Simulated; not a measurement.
InGaP2:
```yaml
crystal:
  lattice:
    - [2.00688, 1.15867, 6.58749]
    - [-2.00688, 1.15867, 6.58749]
    - [0.00000, -2.31734, 6.58749]
  atoms:
    - { symbol: In, position: [0.49940, 0.49940, 0.49940] }
    - { symbol: Ga, position: [0.99976, 0.99976, 0.99976] }
    - { symbol: P, position: [0.88070, 0.88070, 0.88070] }
    - { symbol: P, position: [0.37015, 0.37015, 0.37015] }
```

Relaxed with r²SCAN. Special points in fractions of this cell's reciprocal vectors: Γ (0.000, 0.000, 0.000); T (0.500, 0.500, 0.500); H2 (0.813, 0.187, 0.500); H0 (0.500, -0.187, 0.187); L (0.500, 0.000, 0.000); S0 (0.344, -0.344, 0.000); S2 (0.656, 0.000, 0.344); F (0.500, 0.000, 0.500).

**Question.** List the band energies nearest the valence-band maximum at these points for r²SCAN with spin–orbit coupling (plane waves, PAW).

**Answer.** In eV from the valence-band maximum; about four levels below and three above (degenerate sets whole), none deeper than 8.9 eV; points with the same levels are listed once.

| k | below | above |
|---|---|---|
| Γ | -0.05 -0.05 0.00 0.00 | 1.05 1.05 2.07 2.07 |
| T | -0.48 -0.48 -0.38 -0.38 | 1.52 1.52 2.81 2.81 |
| H2 | -2.30 -2.29 -2.06 -2.01 | 2.81 2.85 2.94 |
| L | -2.34 -2.34 -1.74 -1.74 | 2.21 2.21 3.15 3.15 |
| S0 | -2.42 -2.37 -2.03 -2.01 | 2.59 2.60 3.82 3.82 |
| F | -1.26 -1.26 -1.10 -1.10 | 1.54 1.54 1.88 1.88 |

Space group R3m. The first step of the workflow began from a Materials Project structure, measured or hypothetical; the Crystallography Open Database copy checked does not list it. With In and Ga taken as one species the cell has the higher symmetry F-43m, so it may be an ordered model of a mixed-site phase. Whether it is the stable phase at ambient conditions was not checked. The r²SCAN relaxation kept the symmetry of its start; of distortions, only those at the zone centre were tested.

Potentials: the later of the program's two PAW sets.
